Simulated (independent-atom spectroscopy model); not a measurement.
**H₄BrN: photoelectron survey**

Material: H₄BrN, density 2.318 g/cm³ (from a cell in the Crystallography Open Database). Peak areas are calculated for a homogeneous solid (computed cross sections, dipole angular factors, TPP-2M paths, tabulated binding energies of the elements, no chemical shifts). The TPP-2M gap parameter is set to 0, which shortens the paths if the solid is an insulator. Listed are full shells bound by more than 14 eV, with kinetic energy above 150 eV and area above 1 % of the strongest (a doublet is listed only if both partners pass the cuts on binding and kinetic energy, and then whole if its stronger partner passes 1 %); Auger lines and the 2s levels of N, O and F are left out, and shallow levels are bands in real solids.

Conditions: photon energy 1253.6 eV, 45° between source and analyser.

```tsv
binding energy (eV)	assignment	relative intensity
27.0	Br 4s	5.6
69.0	Br 3d5/2	70.9
70.0	Br 3d3/2	48.5
182.0	Br 3p3/2	100.0
189.0	Br 3p1/2	51.4
257.0	Br 3s	39.1
401.6	N 1s	47.9
```

Q: How do the shares of the listed intensity compare with the atomic fractions?

A: Br: 86.8 % of the intensity, 16.7 % of the atoms; N: 13.2 % of the intensity, 16.7 % of the atoms. Subshell cross sections and mean free paths differ from peak to peak. No peak is listed for H (not excited, outside the range or under the cut).
